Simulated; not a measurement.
TaS2:
```
TaS2
1.0
    3.37077     0.00000     0.00000
   -1.68539     2.91917     0.00000
    0.00000     0.00000     6.01388
Ta S
1 2
Direct
  0.00000   0.00000   0.00000
  0.66667   0.33333   0.74782
  0.33333   0.66667   0.25218
```

Relaxed with r²SCAN+D4. Special points in fractions of this cell's reciprocal vectors: Γ (0.000, 0.000, 0.000); M (0.500, 0.000, 0.000); K (0.333, 0.333, 0.000); A (0.000, 0.000, 0.500); L (0.500, 0.000, 0.500); H (0.333, 0.333, 0.500).

**Question.** List the band energies nearest the Fermi level at these points for r²SCAN+D4 in a plane-wave PAW code.

**Answer.** In eV from the Fermi level; about four levels below and three above (degenerate sets whole), none deeper than 8.9 eV; points with the same levels are listed once.

```tsv
k	below	above
Γ	-4.31 -4.31 -1.70 -1.00 -1.00	0.07 0.07 0.14
M	-4.25 -3.72 -2.46 -0.92	2.49 3.11 4.48
K	-5.67 -5.67 -4.05 -4.05 -3.52	1.37 2.02 2.02
A	-4.28 -4.28 -3.84 -1.13 -1.13	0.04 0.04 1.08
L	-4.38 -2.59 -2.21 -1.31	2.49 3.10 4.34
H	-5.68 -4.06 -3.85 -3.85	1.41 1.41 1.42
```

Space group P-3m1 (CdI2 type). This is a known high-temperature phase of the composition, computed here at zero pressure and temperature. The cell was relaxed with r²SCAN+D4 under the symmetry of its start; whether a distortion lowers the energy is not shown. No spin polarisation was allowed. With an odd number of electrons in the cell and no spin polarisation, the count alone makes it a metal. Scalar-relativistic: spin–orbit coupling is off unless named, which matters more the heavier the elements.

Potentials: the earlier of the program's two PAW sets. The files were generated under PBE; for other functionals the program regenerates the frozen cores, and for LDA and PBEsol the local potential too.
